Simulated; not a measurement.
One crystal and one scan (scan of one atom of the cell) at two levels, PBE-D3(BJ) (plane waves to 420 eV, PAW, scalar-relativistic) and r2SCAN+rVV10 (plane waves to 500 eV, PAW, scalar-relativistic), each from its own relaxed cell and on its own mesh. The cell shown is that of PBE-D3(BJ).

Relaxed hypothetical Ga (space group Fmmm):

```
CELL_PARAMETERS angstrom
      0.00000     2.51581     5.18369
      1.39369     0.00000     5.18369
      1.39369     2.51581     0.00000
ATOMIC_POSITIONS crystal
  Ga 0.87110 0.87110 0.12890
  Ga 0.12890 0.12890 0.87110
```

Scan: atom 1 (Ga, nearest neighbour Ga at 2.673 Å; its periodic images, 2.787 Å or more away, move with it) is displaced along Cartesian [111], direction (0.577, 0.577, 0.577) in Cartesian axes, by s. The other atoms stay.

E stands for the smeared free energy. Ga was placed on the black-P prototype; in this space group it isn't among the measured cells at hand, so it is a hypothetical phase, unless it forms under other conditions. Ga was relaxed with its symmetry unable to fall. The relaxation of Ga began in Cmce and ended in this group. With partly filled bands, energies and forces of such displacements shift with the k mesh and the smearing. Percentages come from the unrounded values.

Results of PBE-D3(BJ):

```
Quantity                                                                                                                   Value
----------------------------------------------------------------  --------------------------------------------------------------
Lattice constant a (Å)                                                                                                     2.787
Lattice constant b (Å)                                                                                                     5.032
Lattice constant c (Å)                                                                                                     10.37
Relaxed volume (Å³/atom)                                                                                                   18.18
Force constant k = d²E/ds² at s = 0 (finite differences) (eV/Å²)                                                            1.50
Shape of the curve                                                a single well with its minimum at or next to zero displacement
```

Q: What does r2SCAN+rVV10 give for the same quantities?

A: 
| quantity | r2SCAN+rVV10 | PBE-D3(BJ) − r2SCAN+rVV10 |
|---|---|---|
| Lattice constant a (Å) | 2.743 | +0.044 (+1.6 %) |
| Lattice constant b (Å) | 5.060 | -0.028 (-0.6 %) |
| Lattice constant c (Å) | 10.26 | +0.11 (+1.1 %) |
| Relaxed volume (Å³/atom) | 17.80 | +0.38 (+2.1 %) |
| Force constant k = d²E/ds² at s = 0 (finite differences) (eV/Å²) | 1.73 | -0.23 (-13 %) |

PBE-D3(BJ) gives the higher value for: lattice constant a; lattice constant c; relaxed volume. PBE-D3(BJ) gives the lower value for: lattice constant b; force constant k = d²E/ds² at s = 0. Both give the same shape of the curve: a single well with its minimum at or next to zero displacement.

(A displaced cell: forces are minus the slopes of the energy, force constants its curvatures, and phonons follow from these.)
